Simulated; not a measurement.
## AlB2-type RaCo₂

Level of theory: DFT, LDA, scalar-relativistic, collinear spin; plane waves to 600 eV with PAW datasets, 10×10×6 k-mesh, Gaussian smearing of 0.05 eV. The datasets are the program's generated set soft_2.

```xyz
3
Lattice="4.0153 0.0000 0.0000 -2.0076 3.4773 0.0000 0.0000 0.0000 5.3287" Properties=species:S:1:pos:R:3 pbc="T T T"
Ra    0.0000    0.0000    0.0000
Co    0.0000    2.3182    2.6643
Co    2.0076    1.1591    2.6643
```

The structure was built from a prototype; whether the compound forms in it isn't claimed.

Magnetic state: ferromagnetic, site spin moments Ra -0.10; Co 1.27 μB.

At this volume the pressure is -8.6 GPa, so the search was stopped short, and this level's equilibrium lies at a smaller volume.

Path: Γ–M–K–Γ–A–L–H–A | L–M | H–K, with Γ = (0.000, 0.000, 0.000), M = (0.500, 0.000, 0.000), K = (0.333, 0.333, 0.000), A = (0.000, 0.000, 0.500), L = (0.500, 0.000, 0.500), H = (0.333, 0.333, 0.500) in reciprocal vectors of the calculation's cell.

Question: Is it a metal or an insulator, and if it has a gap, where are the band edges on this path?

Answer: A metal: bands cross the Fermi level.

Bands as a text map, energy in eV from the Fermi level (dashes), each leg drawn with the same width, + spin up, o spin down, # both:
```
  3.71 |   #  +## o  # ## #        ### #              #+##       ##        
  3.43 |  #      o+     +  #     ##     o  ###        #   ##o   #          
  3.14 |+#       +o##   #o  #++##    ##o+ #   #+       ##   +  #           
  2.86 |o#        +#o  o +  #oo    +## + #     o#    oo ##   ##            
  2.57 |  o #o      +o + #      +##o  # o##      #   +++    ##o            
  2.29 |  +# +       +o o  #  +#o      #o  ###    ###  o  ##  +    ######oo
  2.00 |##    ooooo oo+o+o# ##o         +o    ##o# # o#        o oo      ++
  1.71 |  #oo +++##o + +o +#                    +#####         +o#+#o      
  1.43 |  o#ooooooo##ooo+###              oooooo#ooo +    ooooo##ooo#oooooo
  1.14 |oo+ +++++++ +o   +  oo           +     #     o        #  ++  +     
  0.86 |++   + oooooooo##   ++o            oo oooooo +    ooo#oooooooo#oooo
  0.57 |   ooo####   + +oooo  +o   ooooooo#ooo#oooo #ooooooo#oooo##oooo#   
  0.29 |oooooo    ++++   o oooo#ooooooo  ####++ oo #o  ooo##+++++       #  
  0.00 |ooo-o--------##---ooooo-+------o#o---oo#+++-oo#------------++++++##
 -0.29 |   ooo    +##+ #oooo     o     #ooo####o#++ ooo   ##oooo   +++++   
 -0.57 | ooooo###########oooo    +o   #oo ++++##+####o #  ++###############
 -0.86 |##++++#oooo #  #o++++#########+#+++ooooooooo###+##ooo#ooooooooo    
 -1.14 | o####o   ##oooo####o oooo#oooo########     +##ooo###o++       oooo
 -1.43 |  ###########++#####       +  ########+++  ++###  #########  +###++
 -1.71 |++#oo #++++#oooo+ oo+++     ++##oooooo#######oo#++oooo+++++###   oo
 -2.00 |##  +#########+#o#+ ######++++  ++#######o ##++ ++####ooo##   ###++
 -2.29 |++++++ #oooo###+++++++++++####++++++++   oo  +++##++++++###oooooo##
 -2.57 |+++++++++++++++#++++++++++     +++++++++##+#+++   +++++#+++++++++++
 -2.86 |    ++#         #+               +++++oo++ +#+    +++##++          
 -3.14 |      +++++++++++                oooo#+++++++o    oo#++  ++++++++++
 -3.43 |     #                         oo++++        +oo  ++               
 -3.71 |                 #         ooo#++             ++oo                 
 -4.00 |    #                      +++                  ++                 
        Γ      M      K      Γ      A      L      H      AL       MH      K
```

For elements this heavy, spin–orbit coupling would shift levels and gaps; it isn't included here. The run wasn't fully tested for a lower electronic state. Site moments are of spin, integrated over atomic spheres. No antiparallel order was tried.

Run time: the run behind this (3 atoms in its input, 3 SCF iterations) took 30 s on 4 threads (processor not recorded). The command was `dft run input.yaml --threads 4 --pin off --max-ram 4096MiB --backend cpu --events-out ev --progress --plain --runs-dir out`. The program was a development build.
